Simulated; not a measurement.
With plane-wave PAW LDA, CdI2 in the trigonal phase (P-3m1; Pearson symbol hP9) relaxes to a = 4.164 Å, c = 19.995 Å. Cd on 2d has 6 nearest neighbours from 2.94 Å (octahedral); Cd on 1a has 6 nearest neighbours from 2.94 Å (octahedral); I on 2d has 3 nearest neighbours from 2.94 Å (trigonal pyramidal); I on 2d has 3 nearest neighbours from 2.94 Å (trigonal pyramidal). Against the elements it lies at -0.54 eV/atom, with no fitted shifts.

The Kohn–Sham gap is 2.00 eV (indirect). The electron mass is 0.31, 0.53, 4.1 mₑ (principal values). The hole mass is 0.30, 1.7, 4.5 mₑ (principal values).

An equation-of-state fit gives a bulk modulus of 18.0 GPa. The relaxed-ion elastic constants in GPa are C11 = 48.2, C12 = 18.4, C13 = 10.2, C14 = 0.4, C33 = 24.1, C44 = 6.5. The elastic constants imply a Debye temperature near 133 K. The phonon dispersion is stable (no imaginary branch). Without the LO–TO term the highest mode at Γ lies at 150 cm⁻¹.

The workflow started from a Materials Project entry (that database holds measured and hypothetical structures alike); the Crystallography Open Database files this formula in space group No. 164, but the cells were not matched. Whether it is the stable phase at ambient conditions was not checked. The LDA relaxation kept the symmetry of its start. A crystal of weakly bound layers computed without a dispersion correction: the cell and the soft elastic constants depend strongly on that. The references are the lowest solids computed at this level, not always the standard phases. Scalar-relativistic: spin–orbit coupling is off unless named, which matters more the heavier the elements.

Potentials: the later of the program's two PAW sets.
